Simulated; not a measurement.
Question: AlRu (CsCl type, Pm-3m) is relaxed with r²SCAN (plane waves, PAW). What lattice parameters of the conventional cell result?

Answer: a = 2.983 Å.

The cell was relaxed with r²SCAN under the symmetry of its start. The run is not spin-polarised.

Potentials: the later of the program's two PAW sets.
